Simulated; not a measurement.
PdCl$_{2}$:
```cif
data_Cl4Pd2
_chemical_formula_sum 'Pd2 Cl4'
_space_group_name_H-M_alt 'Pnnm'
_space_group_IT_number 58
_space_group_name_Hall '-P 2 2n'
_cell_length_a 3.54609
_cell_length_b 10.50831
_cell_length_c 3.34665
_cell_angle_alpha 90.000
_cell_angle_beta 90.000
_cell_angle_gamma 90.000
loop_
_space_group_symop_operation_xyz
  'x, y, z'
  '-x, -y, -z'
  '-x, -y, z'
  'x, y, -z'
  'x+1/2, -y+1/2, -z+1/2'
  '-x+1/2, y+1/2, z+1/2'
  '-x+1/2, y+1/2, -z+1/2'
  'x+1/2, -y+1/2, z+1/2'
loop_
_atom_site_label
_atom_site_type_symbol
_atom_site_symmetry_multiplicity
_atom_site_Wyckoff_symbol
_atom_site_fract_x
_atom_site_fract_y
_atom_site_fract_z
_atom_site_occupancy
Pd1 Pd 2 b 0.00000 0.00000 0.50000 1
Cl1 Cl 4 g 0.36067 0.36074 0.50000 1
```

Relaxed with LDA. LDA (plane waves, PAW) gives a gap of 0.53 eV.

Task: What gap does HSE06 give on the same cell (PAW)?

Result: 2.24 eV, 1.71 eV more. The hybrid was solved on a coarser mesh and at special points; its gap is the smallest among all of these.

Cost on shared cores: the LDA run (SCF on a 8×3×8 mesh, then bands and DOS) very roughly 2.2 core-minutes, the HSE06 run (SCF on 5×2×5, then a few points) very roughly 120 core-seconds; the tasks are unlike.

The first step of the workflow began from a Materials Project structure, measured or hypothetical; the Crystallography Open Database files this formula in space group No. 58, but the cells were not matched. Its standing as an ambient phase is unchecked. The cell was relaxed with LDA under the symmetry of its start; whether a distortion lowers the energy is not shown. No spin polarisation was allowed. A crystal of weakly bound chains computed without a dispersion correction: the cell and the soft elastic constants depend strongly on that. Spin–orbit coupling is left out wherever it is not named.

Potentials: the later of the program's two PAW sets.
